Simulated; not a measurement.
A starting guess for LaB2:

```xyz
3
Lattice="-2.0250 2.0250 3.5750 2.0250 -2.0250 3.5750 2.0250 2.0250 -3.5750" Properties=species:S:1:pos:R:3 pbc="T T T"
La     0.0000     0.0000     0.0000
B      0.0000     0.0000     2.7500
B      0.0000     0.0000     4.4000
```

What pressure and largest force component does DFT-PBE with PAW potentials find here?

-4.4 GPa and 1.81 eV/Å.

Cell and atoms are relaxed under the start's symmetry. What changes?

The volume shrinks by 2.9 % and the energy changes by -40 meV/atom; space group I4/mmm. Structure at the end of this first relaxation, on a coarse k-mesh:
```xyz
3
Lattice="-2.0193 2.0193 3.4924 2.0193 -2.0193 3.4924 2.0193 2.0193 -3.4924" Properties=species:S:1:pos:R:3 pbc="T T T"
La     0.0000     0.0000     0.0000
B      0.0000     0.0000     2.7214
B      0.0000     0.0000     4.2634
```

The start of the workflow was typed in or built on a structure type; neither database checked (COD, Materials Project) lists it. Whether it is the stable phase at ambient conditions was not checked. Symmetry was held in the PBE relaxation; its stability against distortions is not shown here. Its formation energy is positive at this level, so the cell may be metastable or incomplete. Scalar-relativistic: spin–orbit coupling is off unless named, which matters more the heavier the elements.

Potentials: the earlier of the program's two PAW sets.
